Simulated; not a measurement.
Ti₂C:
```
CELL_PARAMETERS angstrom
      1.53915     0.88863     4.82141
     -1.53915     0.88863     4.82141
      0.00000    -1.77726     4.82141
ATOMIC_POSITIONS crystal
  Ti 0.24516 0.24516 0.24516
  Ti 0.75484 0.75484 0.75484
  C  0.50000 0.50000 0.50000
```

Relaxed with r²SCAN. Special points in fractions of this cell's reciprocal vectors: Γ (0.000, 0.000, 0.000); T (0.500, 0.500, 0.500); H2 (0.811, 0.189, 0.500); H0 (0.500, -0.189, 0.189); L (0.500, 0.000, 0.000); S0 (0.345, -0.345, 0.000); S2 (0.655, 0.000, 0.345); F (0.500, 0.000, 0.500).

**Question.** List the band energies nearest the Fermi level at these points for plane-wave PAW r²SCAN.

**Answer.** In eV from the Fermi level; about four levels below and three above (degenerate sets whole), none deeper than 8.9 eV; points with the same levels are listed once.

```json
[
 {"k": "Γ", "below": "-5.19 -2.81 -2.81 -2.44", "above": "0.55 0.55 1.11"},
 {"k": "T", "below": "-6.10 -2.66 -2.66 -1.09", "above": "0.20 0.92 0.92"},
 {"k": "H2", "below": "-4.14 -3.11 -1.11 -0.61", "above": "0.49 1.27 2.44"},
 {"k": "L", "below": "-3.29 -2.72 -1.35 -1.15", "above": "0.08 1.90 2.82"},
 {"k": "S0", "below": "-4.16 -3.10 -1.13 -0.59", "above": "0.51 1.16 2.45"},
 {"k": "F", "below": "-3.17 -2.88 -1.71 -1.09", "above": "0.83 2.59 2.93"}
]
```

Space group R-3m. The first step of the workflow began from a Materials Project structure, measured or hypothetical; the Crystallography Open Database copy checked does not list it. Whether it is the stable phase at ambient conditions was not checked. Symmetry was held in the r²SCAN relaxation; of distortions, only those at the zone centre were tested. No spin polarisation was allowed.

Potentials: the later of the program's two PAW sets.
